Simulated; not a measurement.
YF3:
```cif
data_F12Y4
_chemical_formula_sum 'Y4 F12'
_space_group_name_H-M_alt 'Pnma'
_space_group_IT_number 62
_space_group_name_Hall '-P 2ac 2n'
_cell_length_a 6.33006
_cell_length_b 6.83973
_cell_length_c 4.36952
_cell_angle_alpha 90.000
_cell_angle_beta 90.000
_cell_angle_gamma 90.000
loop_
_atom_site_label
_atom_site_type_symbol
_atom_site_symmetry_multiplicity
_atom_site_Wyckoff_symbol
_atom_site_fract_x
_atom_site_fract_y
_atom_site_fract_z
_atom_site_occupancy
Y1 Y 4 c 0.36910 0.25000 0.06130 1
F1 F 8 d 0.16508 0.06314 0.37794 1
F2 F 4 c 0.02307 0.25000 0.91054 1
```

Relaxed at zero pressure with the unnamed program at the PBEsol level (PAW).

The volume is raised by 6 % and shape and atoms relax at that volume. What pressure results, and how do the axes share the change?

-2.1 GPa; a -2.5 %, b 0.3 %, c 8.3 %; the energy rises by 6 meV/atom.

The gap sampled on the k-mesh is 7.89 eV before. And after?

7.60 eV.

Give the new structure.


Space group Pnma (No. 62); a = 6.1735 Å, b = 6.8628 Å, c = 4.7332 Å, α = β = γ = 90.00°

```csv
atom,site,symmetry,x,y,z
Y,4c,.m.,0.3648,0.2500,0.0398
F,8d,1,0.1606,0.0639,0.3495
F,4c,.m.,0.0362,0.2500,0.8700
```

The phase is kept; no other phase was compared at this pressure.

The workflow started from a Materials Project entry (that database holds measured and hypothetical structures alike); the Crystallography Open Database files this formula in space group No. 62, but the cells were not matched. Its standing as an ambient phase is unchecked. The PBEsol relaxation kept the symmetry of its start; its stability against distortions is not shown here. The run is not spin-polarised. Spin–orbit coupling is left out wherever it is not named.

Potentials: the earlier of the program's two PAW sets. The files were generated under PBE; for other functionals the program regenerates the frozen cores, and for LDA and PBEsol the local potential too.
